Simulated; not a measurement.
The calculation used DFT PBEsol, scalar-relativistic, plane waves, PAW.

Cutoff 420 eV; k points 12×12×12 on the computed 3-atom cell (Γ-centred); Gaussian smearing, width 0.10 eV; no spin polarisation.

Structure with the computed forces (eV/Å) in the last three columns:

```xyz
3
Lattice="-2.4252 2.4252 3.9971 2.4252 -2.4252 3.9971 2.4252 2.4252 -3.9971" Properties=species:S:1:pos:R:3:forces:R:3 pbc="T T T" pressure_GPa=147.76
Sr    0.0000    0.0000    0.0000    0.0000    0.0000    0.0000
Bi    0.0000    0.0000    3.2169    0.0000    0.0000 -165.5750
Bi    0.0000    0.0000    4.7773    0.0000    0.0000  165.5750
```

Stress tensor (GPa, compression positive):

```
  0.47   0.00   0.00
  0.00   0.47   0.00
  0.00   0.00 442.33
```

Spin–orbit coupling is left out, which can shift energies with elements as heavy as these. Some atoms are far too close here, so the PAW spheres overlap strongly and the numbers are rough.

Cost: the PBEsol single point behind this (3 atoms in its input) took 23 s of wall time on one thread (processor not recorded). The program was a development build.
